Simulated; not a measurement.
**Polymorphs of LuHfO2**

These are results of an electronic-structure code, DFT PBE, scalar-relativistic, plane waves, PAW, not measurements. All cells share a 420 eV cutoff and Γ-centred k meshes spaced at most about 0.3 Å⁻¹ (about 0.25 or finer for metals, 2π included). No spin polarisation.

The zero of energy is the elements' standard structures at the same level (O₂ as a molecule); no fitted shifts are applied.

These are static total energies at zero pressure. Larger cells and other orderings weren't all tried, so the list isn't exhaustive. These runs have no spin–orbit coupling, which can matter for Hf. In R-3m, P4/mmm, P-3m1, P6/mmm an odd number of electrons in the primitive cell allows no gap without spin; a larger cell or a magnetic state could open one. A magnetic state wasn't ruled out in cells without spin, among them R-3m, P4/mmm, P-3m1, P6/mmm.

Invented guesses were relaxed alike, and ends that match in structure were merged. ΔE counts from the first row. Coordination counts O atoms around Hf and Lu (those within 1.25 times the shortest such distance or 1.15 times the sum of covalent radii, 1.27 where that leaves under three; the shortest distance is added where it exceeds 1.18 times the sum of covalent radii). The ends were matched against large subsets of the Crystallography Open Database and the Materials Project, so a missing match doesn't prove that a structure is unreported.

| # | reached from | type and space group | atoms | Å³/atom | coordination | ΔE (meV/atom) | gap on mesh (eV) | in databases |
| --- | --- | --- | --- | --- | --- | --- | --- | --- |
| 1 | random cell | P6_3mc (No. 186) | 8 | 16.3 | Lu 3, Hf 4 | 0 | 0.00 | no match |
| 2 | NaTiS2 type (R-3m) | R-3m (No. 166) | 4 | 12.8 | Lu 6, Hf 6 | 134 | 0.00 | no match |
| 3 | LaGdN2 type (P4/mmm) | P4/mmm (No. 123) | 4 | 12.6 | Lu 6, Hf 6 | 159 | 0.00 | no match |
| 4 | NaTiS2 type (P-3m1) | P-3m1 (No. 164) | 4 | 12.7 | Lu 6, Hf 6 | 244 | 0.00 | no match |
| 5 | AlTlSe2 type (I4/mcm) | I4/mcm (No. 140) | 8 | 15.1 | Lu 8, Hf 4 | 748 | 0.00 | no match |
| 6 | random cell | P6/mmm (No. 191) | 4 | 20.8 | Lu 6, Hf 12 from 4.0 Å | 2040 | 0.00 | no match |

The lowest: Space group P6_3mc (No. 186), hexagonal, a = 3.535 Å, c = 12.079 Å. Around Lu lie 3 O at 2.27 Å, 1 O at 2.96 Å, 3 Hf at 3.51 Å, 6 Lu at 3.54 Å, 3 O at 3.70 Å and 3 Hf at 3.78 Å; Hf has 3 O at 2.04 Å, 1 O at 2.20 Å, 3 Lu at 3.51 Å, 6 Hf at 3.54 Å and 3 Lu at 3.78 Å; O on its first site has 3 Hf at 2.04 Å; O on its second site is surrounded by 1 Hf at 2.20 Å and 3 Lu at 2.27 Å. Its energy over the elements is −2.40 eV/atom. Whether it is stable depends on the other phases of the system, which aren't compared here. An observed structure of this formula, if there is one, may be missing.

```cif
data_structure
_symmetry_space_group_name_H-M 'P 1'
_symmetry_Int_Tables_number 1
_cell_length_a 3.5353
_cell_length_b 3.5353
_cell_length_c 12.0792
_cell_angle_alpha 90.000
_cell_angle_beta 90.000
_cell_angle_gamma 120.000
_cell_volume 130.74
loop_
_atom_site_label
_atom_site_type_symbol
_atom_site_fract_x
_atom_site_fract_y
_atom_site_fract_z
_atom_site_occupancy
Lu1 Lu 0.33333 0.66667 0.88960 1
Lu2 Lu 0.66667 0.33333 0.38960 1
Hf1 Hf 0.00000 0.00000 0.15280 1
Hf2 Hf 0.00000 0.00000 0.65280 1
O1 O 0.33333 0.66667 0.64491 1
O2 O 0.66667 0.33333 0.14491 1
O3 O 0.00000 0.00000 0.47106 1
O4 O 0.00000 0.00000 0.97106 1
```

The second: Space group R-3m (No. 166), trigonal, a = 3.242 Å, c = 16.878 Å. Lu has 6 O at 2.28 Å, 6 Lu at 3.24 Å and 6 Hf at 3.38 Å; Hf is surrounded by 6 O at 2.41 Å, 6 Hf at 3.24 Å and 6 Lu at 3.38 Å; O has 3 Lu at 2.28 Å and 3 Hf at 2.41 Å. Counting O atoms around Hf and Lu, the first has Lu 3, Hf 4 and the second has Lu 6, Hf 6. Cells relaxed within their symmetry can be saddle points. Some types were kept out of the candidates beforehand, so the set may lack a known form.
